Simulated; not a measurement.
In$_{3}$GaSbAs$_{3}$:
```yaml
crystal:
  lattice:
    - [4.29425, 0.00000, 0.00000]
    - [0.00000, 4.31259, 0.00000]
    - [0.00000, 0.00000, 12.21825]
  atoms:
    - { symbol: In, position: [0.00000, 0.00000, 0.99567] }
    - { symbol: As, position: [0.00000, 0.50000, 0.87154] }
    - { symbol: In, position: [0.50000, 0.50000, 0.74619] }
    - { symbol: As, position: [0.50000, 0.00000, 0.62211] }
    - { symbol: In, position: [0.00000, 0.00000, 0.49708] }
    - { symbol: As, position: [0.00000, 0.50000, 0.37187] }
    - { symbol: Ga, position: [0.50000, 0.50000, 0.26342] }
    - { symbol: Sb, position: [0.50000, 0.00000, 0.13955] }
```

Relaxed with PBEsol. Special points in fractions of this cell's reciprocal vectors: Γ (0.000, 0.000, 0.000); X (0.500, 0.000, 0.000); S (0.500, 0.500, 0.000); Y (0.000, 0.500, 0.000); Z (0.000, 0.000, 0.500); U (0.500, 0.000, 0.500); R (0.500, 0.500, 0.500); T (0.000, 0.500, 0.500).

**Question.** List the band energies nearest the Fermi level at these points for the unnamed program at the PBEsol level (PAW).

**Answer.** In eV from the Fermi level; about four levels below and three above (degenerate sets whole), none deeper than 8.9 eV; points with the same levels are listed once.

```
k                    below           above
-  -----------------------  --------------
Γ  -1.33 -0.56 -0.20 -0.15  0.00 1.22 1.33
X  -1.27 -1.19 -1.17 -1.03  0.43 0.60 2.16
S  -2.59 -2.58 -2.44 -2.42  1.16 1.28 1.42
Y  -1.24 -1.20 -1.17 -0.41  0.17 0.83 1.79
Z  -0.92 -0.88 -0.55 -0.30  0.92 1.22 1.47
U  -1.31 -1.29 -1.28 -1.03  1.40 1.50 1.57
R  -2.85 -2.82 -2.76 -2.70  2.06 2.09 2.15
T  -1.83 -1.25 -1.24 -0.41  0.85 1.49 1.65
```

Space group Pmm2. The start of the workflow was typed in or built on a structure type; neither database checked (COD, Materials Project) lists it. Its standing as an ambient phase is unchecked. The cell was relaxed with PBEsol under the symmetry of its start; its stability against distortions is not shown here. The Fermi level of a semimetal is unsure by some 0.05 eV on such meshes. Spin–orbit coupling is left out wherever it is not named.

Potentials: the earlier of the program's two PAW sets. The files were generated under PBE; for other functionals the program regenerates the frozen cores, and for LDA and PBEsol the local potential too.
